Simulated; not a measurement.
Al2Au:
```xyz
3
Lattice="0.0000 3.0305 3.0305 3.0305 0.0000 3.0305 3.0305 3.0305 0.0000" Properties=species:S:1:pos:R:3 pbc="T T T"
Al     1.5152     1.5152     1.5152
Al     4.5457     4.5457     4.5457
Au     0.0000     0.0000     0.0000
```

Relaxed with plane-wave PAW PBE. Indices refer to the conventional cell of Fm-3m, a = 6.0609 Å, b = 6.0609 Å, c = 6.0609 Å, α = 90.00°, β = 90.00°, γ = 90.00°.

### Question
Simulate the powder diffraction pattern (Co Kα, λ = 1.79026 Å; lines above 1 %) up to 2θ = 90°.

### Answer
Simulated powder pattern, Co Kα, λ = 1.79026 Å (kinematic, ideal powder, no thermal factors, no anomalous dispersion; the 30 strongest lines at most, above 1 %, up to 2θ = 90°):

| 2θ (°) | d (Å) | I/Imax (%) | hkl |
|---|---|---|---|
| 29.64 | 3.499 | 100 | (111) |
| 34.36 | 3.030 | 27 | (200) |
| 49.38 | 2.143 | 63 | (220) |
| 58.66 | 1.827 | 48 | (311) |
| 61.54 | 1.750 | 7.5 | (222) |
| 72.42 | 1.515 | 11 | (400) |
| 80.15 | 1.390 | 21 | (331) |
| 82.67 | 1.355 | 11 | (420) |

The cell was relaxed with PBE under the symmetry of its start. Scalar-relativistic: spin–orbit coupling is off unless named, which matters more the heavier the elements.

Potentials: the later of the program's two PAW sets.
